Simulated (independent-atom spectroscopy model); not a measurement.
## Neutron scattering length density of BaZnAsF

Material: BaZnAsF, density 5.54 g/cm³ (from a DFT-relaxed cell). Computed from tabulated neutron scattering lengths and cross sections; absorption goes as the wavelength, and magnetic scattering is left out.

Wavelength 1 Å.

* Scattering length density: 2.58 × 10⁻⁶ Å⁻²
* Critical q: 0.0114 Å⁻¹
* Absorption coefficient: 0.0420 cm⁻¹
* Incoherent coefficient: 0.00324 cm⁻¹
* N × coherent cross section (no crystal structure): 0.188 cm⁻¹
* 1/e length, absorption and incoherent: 221 mm
* X-ray scattering length density at Cu Kα (rₑNΣf₁, Henke): 39.5 × 10⁻⁶ Å⁻²
